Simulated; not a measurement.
With plane-wave PAW PBEsol, VO2 in the rutile structure (P4_2/mnm) relaxes to a = 4.537 Å, c = 2.804 Å. V has 6 nearest neighbours from 1.90 Å (octahedral). Against the elements it lies at -2.39 eV/atom, with no fitted shifts.

Electronic character: metallic (no gap). The magnetic state found is ferromagnetic. The net moment is 0.33 μB per atom.

An equation-of-state fit gives a bulk modulus of 244 GPa.

This is a known high-temperature phase of the composition, computed here at zero pressure and temperature. The PBEsol relaxation kept the symmetry of its start; whether a distortion lowers the energy is not shown. Spin order of the final state: ferromagnetic, chosen from 5 collinear starts compared on coarse meshes (ties went to the first, and starts can fall back to one state), not a proven ground state. No Hubbard U is applied. The compound may be a true metal, but semilocal functionals without U, or a wrong spin order, can also close a gap. The references are the lowest solids computed at this level, not always the standard phases (solids in place of the gases).

Potentials: the earlier of the program's two PAW sets. The files were generated under PBE; for other functionals the program regenerates the frozen cores, and for LDA and PBEsol the local potential too.
